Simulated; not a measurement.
An input:

Input:
```yaml
crystal:
  lattice:
    - [3.048295, 0.0, 0.0]
    - [0.0, 3.048295, 0.0]
    - [0.0, 0.0, 3.995444]
  atoms:
    - { symbol: In, position: [0.5, 0.5, 0.5] }
    - { symbol: Pd, position: [0.0, 0.0, 0.0] }
kpoints:
  mp_grid: { grid: [11, 11, 8] }
hamiltonian:
  xc: r2scan
  pseudopotentials: { paw: { folder: ./paw }, kind: paw }
scf:
  occupations: { method: gaussian, width: 0.1 }
relax:
  f_tol: 0.02
  max_steps: 150
  cell: {}
output: { eigenvalues: true }
```

Question: How many symmetry operations and irreducible k-points will the run report?

Answer: 16 operations, 105 of 968 k-points.

Question: With a cutoff of 500 eV, how many plane waves at Γ?

Answer: 943.

It took about 80 core-seconds (a rough figure) on shared server cores.

Space group P4/mmm (nearly CsCl type once relaxed). The relaxed cell (a = 3.263 Å, c = 3.280 Å) lies within 0.08 Å of space group Pm-3m (CsCl type), so the lower symmetry may be a remainder of the relaxation. The cell was relaxed with r²SCAN under the symmetry of its start. No spin polarisation was allowed.

Potentials: the earlier of the program's two PAW sets. The files were generated under PBE; for other functionals the program regenerates the frozen cores, and for LDA and PBEsol the local potential too.

The program is a plane-wave DFT code.
